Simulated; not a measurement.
# Stiffness of ThP from strained cells

```xyz
2
Lattice="0.0000 2.9337 2.9337 2.9337 0.0000 2.9337 2.9337 2.9337 0.0000" Properties=species:S:1:pos:R:3 pbc="T T T"
Th    2.9337    2.9337    2.9337
P     0.0000    0.0000    0.0000
```

Atoms are numbered in the order listed.

The conventional cell has a = 5.867 Å, b = 5.867 Å, c = 5.867 Å, α = 90.00°, β = 90.00°, γ = 90.00°. Th (atom 1) has 6 P at 2.93 Å as nearest neighbours. P (atom 2) has 6 Th at 2.93 Å as nearest neighbours.

The cell is the one relaxed in the Materials Project (mp-931), not relaxed further here; entries there can be hypothetical.

Spin–orbit coupling is left out, though it moves levels of the heavy atoms by tenths of an eV or more.

Level of theory: DFT, PBEsol, all-electron LAPW, scalar-relativistic.

Numerical set-up: a Γ-centred 11×11×11 k mesh, Fermi–Dirac smearing of 0.08 eV, basis error target 0.5 meV/atom, no spin polarisation.

The unstrained cell is at -3.73 GPa. Large strains and very small stresses are left out. Each strain is applied once, with fractional coordinates held (clamped ions), and σ below is the change of stress, positive in tension. One finite strain gives stress–strain coefficients at this pressure with an error of the order of the strain times third-order constants, a few per cent for each per cent of strain. In a metal the k mesh adds noise of tens of per cent to soft shears.

With z strained by -1 % at fixed volume, the run gives σzz − σxx = -3.46 GPa and εzz − εxx = -0.0150. Which stiffness follows?

C11 − C12 = (σzz − σxx)/(εzz − εxx) = 230 GPa.

Scaling the volume by 0.9800 and 1.0200 gives -1.53 GPa and -5.71 GPa. Combine this with the best C11 − C12 to estimate C11 and C12.

B = −ΔP/Δln V = 104.6 GPa = (C11 + 2 C12)/3; with C11 − C12 = 229.8 GPa, C11 = B + (2/3)(C11 − C12) = 258 GPa and C12 = B − (C11 − C12)/3 = 28 GPa.

Time and hardware: 4 timed runs behind this (inputs of 2 atoms) took 8 to 30 s of wall time each, on one thread (processor not recorded). The program was a development build.
